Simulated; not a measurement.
**AcO (rocksalt structure)**

Level of theory: DFT, r²SCAN, scalar-relativistic, no spin polarisation; plane waves to 600 eV with PAW datasets, 12×12×12 k-mesh, Gaussian smearing of 0.05 eV. The datasets are the program's generated set soft_2.

```
CELL_PARAMETERS angstrom
0.00000 2.68254 2.68254
2.68254 0.00000 2.68254
2.68254 2.68254 0.00000
ATOMIC_POSITIONS crystal
Ac 0.50000 0.50000 0.50000
O 0.00000 0.00000 0.00000
```

This is a trial structure made by placing the elements on a prototype's sites, so it needn't be the stable form.

Cell and atoms are those of this level's equilibrium.

* Space group: Fm-3m (No. 225)
* Volume: 19.30 Å³/atom
* Bader charges: Ac 1.55; O -1.55 e
* f electrons (orthogonalised atomic orbitals): Ac 0.55
* Formation energy from the elements (0 K, uncorrected): -2.79 eV/atom
* Bulk modulus (Birch–Murnaghan): 114 GPa

Task: Fill in the band gap (r²SCAN).

Result: zero (metallic).

With 27 valence electrons in the calculation's cell and no magnetic order, the bands, two electrons each, can't all be full or empty: band theory demands a metal. A formal count (Ac³⁺, O²⁻) leaves 1 electron a formula unit beyond the anions' closed shells. It goes into the bands above the anion p states, which fits the metal found.

No spin–orbit coupling, a notable omission for heavy elements. Spin polarisation wasn't tried.

Time and hardware: 6 of the runs behind this (r2SCAN single point; inputs of 2 atoms) needed 2.9 to 12 s of wall time each (median 3.1 s), on 2 threads of Intel Xeon 6975P-C (Granite Rapids). Launch command: `dft run input.yaml --threads 2 --pin off --max-ram 3072MiB --backend cpu --events-out ev --progress --plain --runs-dir out`. The hosts were shared, and the program was a development build.
